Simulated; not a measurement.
TiPbO3:
```xyz
5
Lattice="3.9356 0.0000 0.0000 0.0000 3.9356 0.0000 0.0000 0.0000 3.9356" Properties=species:S:1:pos:R:3 pbc="T T T"
Ti     1.9678     1.9678     1.9678
Pb     0.0000     0.0000     0.0000
O      1.9678     0.0000     1.9678
O      0.0000     1.9678     1.9678
O      1.9678     1.9678     0.0000
```

Relaxed with r²SCAN. Special points in fractions of this cell's reciprocal vectors: Γ (0.000, 0.000, 0.000); X (0.000, 0.500, 0.000); M (0.500, 0.500, 0.000); R (0.500, 0.500, 0.500).

Q: List the band energies nearest the valence-band maximum at these points for r²SCAN in a plane-wave PAW code.

A: In eV from the valence-band maximum; about four levels below and three above (degenerate sets whole), none deeper than 8.9 eV; points with the same levels are listed once.

```
k                                below                above
-  -----------------------------------  -------------------
Γ  -1.64 -1.64 -1.64 -1.10 -1.10 -1.10       1.93 1.93 1.93
X               -1.86 -1.09 -1.09 0.00  1.93 3.25 3.59 3.59
M        -2.79 -2.79 -2.25 -1.52 -0.43       3.61 3.61 4.30
R        -4.67 -4.67 -0.48 -0.48 -0.48       3.96 3.96 3.96
```

Space group Pm-3m (cubic perovskite). This is a known high-temperature phase of the composition, computed here at zero pressure and temperature. The r²SCAN relaxation kept the symmetry of its start. At this level the phase is dynamically unstable (imaginary phonons). The run is not spin-polarised. Scalar-relativistic: spin–orbit coupling is off unless named, which matters more the heavier the elements.

Potentials: the earlier of the program's two PAW sets.
